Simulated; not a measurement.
In:
```xyz
1
Lattice="3.1044 0.0000 0.0000 -1.5522 2.6885 0.0000 0.0000 0.0000 26.0000" Properties=species:S:1:pos:R:3 pbc="T T F"
In     0.0000     0.0000    13.0000
```
Free-standing layer in the xy plane with vacuum along z and no interaction between images.

In-plane strain on the r²SCAN+D4-relaxed layer, atoms relaxed; plane-wave PAW r²SCAN+D4. The k-mesh is 24×24×1 with Gaussian smearing of 0.1 eV, and ΔE is of the free energy. The unequal response to +1 and -1 % along x is no larger than what the smearing does: with energies extrapolated to zero smearing, the order of the two ΔE reverses. Don't read elastic constants off these two rows. Each strained cell is held at its own symmetry (Cmmm for strain along x alone) and size, so buckling under compression is not allowed; words on stability below refer to the unstrained layer.

| strain x / y (%) | ΔE (meV/atom) | tension xx (N/m) | tension yy (N/m) | work function (eV) |
|---|---|---|---|---|
| -4 / -4 | 35.7 | -1.93 | -1.93 | 4.17 |
| -2 / -2 | 8.5 | -0.84 | -0.84 | 4.12 |
| -1 / 0 | 0.5 | -0.18 | -0.19 | 4.08 |
| 0 / 0 | 0.0 | 0.00 | 0.00 | 4.07 |
| 1 / 0 | 0.7 | 0.30 | 0.16 | 4.06 |
| 2 / 2 | 8.7 | 0.81 | 0.81 | 4.05 |
| 4 / 4 | 33.3 | 1.42 | 1.42 | 4.04 |

Space group P6/mmm (flat triangular-type). The layer was typed in or built on a layer type; whether it exists free-standing was not checked. It is flat by the symmetry kept. The cell was relaxed with r²SCAN+D4 under the symmetry of its start; its stability against distortions is not shown here. The pairwise dispersion correction was not fitted to metals.

Potentials: the later of the program's two PAW sets.
